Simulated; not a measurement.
The elements of this relaxed trial crystal are hidden behind letters.

```
lattice vectors (Å)
   3.1586    0.0000    0.0000
  -1.5793    2.7355    0.0000
   0.0000    0.0000    5.2552
fractional positions
X 0.0000 0.0000 0.9734
Z 0.3333 0.6667 0.4116
Q 0.3333 0.6667 0.7796
Q 0.6667 0.3333 0.1933
```

Level of theory: DFT PBE, scalar-relativistic, plane waves, PAW. Plane waves to 420 eV, a 12×12×6 mesh through Γ for the 4-atom cell and 0.02 eV Gaussian smearing; no spin polarisation.

| Property | Result |
| --- | --- |
| Space group | P3m1 (No. 156) |
| Conventional cell | a = 3.159 Å, c = 5.255 Å |
| Volume per atom | 11.35 Å³ |
| Density | 9.97 g/cm³ |
| Formation energy | −0.437 eV/atom |
| Gap on the 12×12×6 mesh of the 4-atom cell | 0.80 eV |

Energies are uncorrected and count from the elements' standard states at the same level.

Question: X is a d-block element of period 6, Z is a d-block element of period 4 and Q is a p-block element of period 2. Which elements are they?

Answer: X = Ta, Z = Cu, Q = N, so the formula is TaCuN2. Density times volume gives a mean mass of 9.97 × 11.35/1.6605 = 68.1 u per atom, and this set has 68.1 u. Ta has 6 N at 2.09–2.16 Å and 3 Cu at 2.94 Å; Cu has 1 N at 1.93 Å, 3 N at 2.15 Å and 3 Ta at 2.94 Å; N on its first site has 1 Cu at 1.93 Å and 3 Ta at 2.09 Å; 1 more site not described. Other sets within the hints have nearly the same mass, so mass alone doesn't settle it; this one was computed.

These runs have no spin–orbit coupling, which can matter for Ta. Kohn–Sham gaps at this level usually fall short of measured ones. A later test with randomly moved atoms led to a structure 100 meV/atom lower, so this end is a saddle point or a shallow minimum. 

Time and hardware: 3 of the runs behind this (PBE cell relaxation; inputs of 4 to 8 atoms) needed 38 s to 3.5 min of wall time each, on one thread of Arm Neoverse V1. Launch command: `dft run input.yaml --threads 1 --pin off --max-ram 2560MiB --backend cpu --events-out ev --progress --plain --runs-dir out`. The hosts were shared with other jobs. The program was a development build.
